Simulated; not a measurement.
# MgPa (CsCl-type structure)

The computed numbers are results of PBE+U (U_eff = 3 eV on Pa 5f), scalar-relativistic (collinear spin) in a plane-wave PAW code at 420 eV, 8×8×8 k-mesh, Gaussian smearing of 0.05 eV; PAW files: the program's generated set soft_2.

```cif
data_structure
_symmetry_space_group_name_H-M 'Pm-3m'
_symmetry_Int_Tables_number 221
_cell_length_a 3.7949
_cell_length_b 3.7949
_cell_length_c 3.7949
_cell_angle_alpha 90.000
_cell_angle_beta 90.000
_cell_angle_gamma 90.000
_cell_volume 54.65
loop_
_atom_site_label
_atom_site_type_symbol
_atom_site_symmetry_multiplicity
_atom_site_Wyckoff_symbol
_atom_site_fract_x
_atom_site_fract_y
_atom_site_fract_z
_atom_site_occupancy
Pa1 Pa 1 a 0.00000 0.00000 0.00000 1
Mg1 Mg 1 b 0.50000 0.50000 0.50000 1
```

This is a trial structure made by placing the elements on a prototype's sites, so it needn't be the stable form.

Magnetic state: ferromagnetic, site spin moments Pa 0.97 μB.

The cell above was scaled in volume, its shape and atoms being fixed by the lattice's symmetry. Energies are counted from the cell above.

```json
{"V (Å³/atom)": "25.82", "ΔE (meV/atom)": "15.9", "P (GPa)": "3.5", "largest moment (μB)": "0.97"}
{"V (Å³/atom)": "26.23", "ΔE (meV/atom)": "8.2", "P (GPa)": "2.5", "largest moment (μB)": "0.97"}
{"V (Å³/atom)": "26.78", "ΔE (meV/atom)": "2.0", "P (GPa)": "1.2", "largest moment (μB)": "0.97"}
{"V (Å³/atom)": "27.33", "ΔE (meV/atom)": "0.0", "P (GPa)": "0.0", "largest moment (μB)": "0.97"}
{"V (Å³/atom)": "27.87", "ΔE (meV/atom)": "1.9", "P (GPa)": "-1.1", "largest moment (μB)": "0.97"}
{"V (Å³/atom)": "28.42", "ΔE (meV/atom)": "7.4", "P (GPa)": "-2.1", "largest moment (μB)": "0.98"}
{"V (Å³/atom)": "29.24", "ΔE (meV/atom)": "21.6", "P (GPa)": "-3.4", "largest moment (μB)": "0.99"}
{"V (Å³/atom)": "30.06", "ΔE (meV/atom)": "?", "P (GPa)": "?", "largest moment (μB)": "?"}
```

**Question.** Fill in the withheld row.

**Answer.** ΔE (meV/atom): 42.2, P (GPa): -4.6, largest moment (μB): 0.99.

**Question.** What do the points give for the equilibrium volume, the bulk modulus and its pressure derivative (third-order Birch–Murnaghan)?

**Answer.** V0 = 27.32 Å³/atom, B0 = 57 GPa, B0′ = 3.6.

B0·V0 = 57.1 GPa × 27.32 Å³ = 9.73 eV/atom sets the scale: near the minimum ΔE ≈ ½ B0 V0 x², with x = V/V0 − 1, and a pressure of 0.6 GPa squeezes the volume by about 1 %. At the ends of the curve: x = −5.5 % predicts 14.6 meV/atom and the run gives 15.9; x = +10.0 % predicts 48.9 meV/atom and the run gives 42.2. The lopsidedness is anharmonic: atoms resist being pushed together more than being pulled apart.

Open d and f shells can converge to several self-consistent states; this is the one that the run reached. For elements this heavy, spin–orbit coupling would shift levels and gaps; it isn't included here. Site moments are of spin, integrated over atomic spheres. Outside insulating oxides and halides a U of this size tends to overlocalise the f electrons and swell the cell by several per cent or more; the magnetism that it makes in a metal isn't a prediction either. The moments were started parallel, and the real magnetic order may be another.

Time and hardware: 8 of the runs behind this (inputs of 2 atoms) took 15 to 28 s of wall time each (median 18 s), on 2 threads (processor not recorded). The program was a development build.
